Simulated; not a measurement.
The relaxed structure here is a generated cell of CuI: the first start was made by a random draw of sites in a space group, and the end was not matched to a known phase here, so it may be hypothetical. Known forms of CuI include space group No. 216.

A relaxed structure of CuI. Space group P6/mmm (No. 191). These are PBEsol (plane waves to 420 eV, PAW, scalar-relativistic) values and carry that method's errors.

Space group P6/mmm (No. 191); a = b = 5.3232 Å, c = 4.5809 Å, α = β = 90.00°, γ = 120.00°

```json
[
 {"atom": "Cu", "site": "2e", "symmetry": "6mm", "x": "0.0000", "y": "0.0000", "z": "0.2496"},
 {"atom": "I", "site": "2c", "symmetry": "-6m2", "x": "0.3333", "y": "0.6667", "z": "0.0000"}
]
```

| Property | Result |
|---|---|
| Volume per atom | 28.10 Å³ |
| Density | 5.63 g/cm³ |
| Band gap | no gap (metallic) |
| Density of states at the Fermi level | about 0.68 states/eV/atom (0.05 eV Fermi–Dirac broadening, 10×10×10 k-mesh) |
| Shortest distances | Cu–Cu 2.29 Å; I–I 3.07 Å; Cu–I 3.28 Å |
| k-mesh | 10×10×10 |

Band energies at high-symmetry points (eV from the Fermi level; labels of this space group; no spin-orbit coupling), from −5 eV up to 5.0 eV:

```json
[
 {"point": "Γ", "energies": "-3.99 -3.62 -3.03 -3.03 -1.71 -1.71 -1.53 -1.44 -1.44 -1.44 -1.44 -0.88 -0.88 -0.88 -0.61 2.06"},
 {"point": "M", "energies": "-3.38 -2.69 -2.62 -2.48 -2.26 -2.11 -1.74 -1.41 -1.24 -1.23 -0.88 -0.87 -0.77 -0.05 0.48 3.06 3.13 3.73"},
 {"point": "K", "energies": "-3.61 -3.29 -3.29 -2.41 -2.41 -2.35 -2.35 -1.59 -1.59 -1.28 -1.28 -1.08 -0.87 -0.87 -0.66 0.83 2.96 3.78 3.78 4.50"},
 {"point": "A", "energies": "-4.89 -2.85 -2.85 -2.29 -2.10 -1.80 -1.80 -1.65 -1.65 -1.56 -1.31 -1.31 -0.79 -0.79 -0.60 0.75 4.45 4.45"},
 {"point": "L", "energies": "-3.77 -3.20 -2.17 -2.10 -2.05 -1.93 -1.82 -1.74 -1.71 -1.59 -1.57 -1.49 -0.93 -0.53 0.52 1.01 3.09"},
 {"point": "H", "energies": "-3.40 -3.40 -3.18 -3.18 -2.21 -2.10 -1.77 -1.77 -1.68 -1.68 -1.46 -1.46 -1.31 -1.27 -1.27 0.19 0.89 4.90 4.90"}
]
```

No spin polarisation in the result.

The run could not lower the symmetry of its start; a shaken copy of this end point relaxes with PBEsol to Cmce (No. 64), 1.04 eV/atom lower.
